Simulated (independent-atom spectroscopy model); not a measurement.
**X-ray fluorescence of EuAl₂Au₂**

Material: EuAl₂Au₂, density 9.684 g/cm³ (from a DFT-relaxed cell). Calculated with the Sherman equation for a thick sample under monochromatic light: primary fluorescence only, ideal detector. Only a fixed set of main lines is modelled (Kα, Kβ; from Sc Lℓ, Lη, Lα, Lβ1-4,6,15, Lγ1-3; from Gd Mα and Mβ, which are rough), and Siegbahn partners within 80 eV are merged at their weighted mean. Lines under 1 keV or 0.3 % are left out.

Conditions: 17.479 keV photons, incidence 30°, take-off 60° from the surface.

| energy (keV) | assignment | relative intensity | depth (μm) |
| --- | --- | --- | --- |
| 2.121 | Au Mα1,2 | 2.8 | 0.52 |
| 2.203 | Au Mβ | 1.8 | 0.57 |
| 5.843 | Eu Lα1,2 | 6.0 | 1.7 |
| 6.438 | Eu Lβ4 | 0.76 | 2.0 |
| 6.457 | Eu Lβ1 | 4.3 | 2.0 |
| 6.571 | Eu Lβ3 | 1.1 | 2.1 |
| 6.844 | Eu Lβ2,15 | 1.3 | 2.2 |
| 7.484 | Eu Lγ1 | 0.81 | 2.2 |
| 7.784 | Eu Lγ2,3 | 0.48 | 2.2 |
| 8.494 | Au Lℓ | 4.7 | 2.4 |
| 9.628 | Au Lα2 | 11.2 | 2.8 |
| 9.713 | Au Lα1 | 100.0 | 2.9 |
| 10.309 | Au Lη | 1.8 | 3.1 |
| 11.160 | Au Lβ6 | 1.6 | 3.4 |
| 11.205 | Au Lβ4 | 6.7 | 3.4 |
| 11.443 | Au Lβ1 | 75.5 | 3.5 |
| 11.583 | Au Lβ2,15 | 25.4 | 3.5 |
| 11.610 | Au Lβ3 | 8.0 | 3.5 |
| 13.382 | Au Lγ1 | 13.9 | 3.2 |
| 13.709 | Au Lγ2 | 1.7 | 3.3 |
| 13.807 | Au Lγ3 | 1.9 | 3.0 |

The depth is the 1/e sampling depth of each line in this geometry.

No peak is listed for Al: its lines are not excited, lie outside the range or fall under the cut.
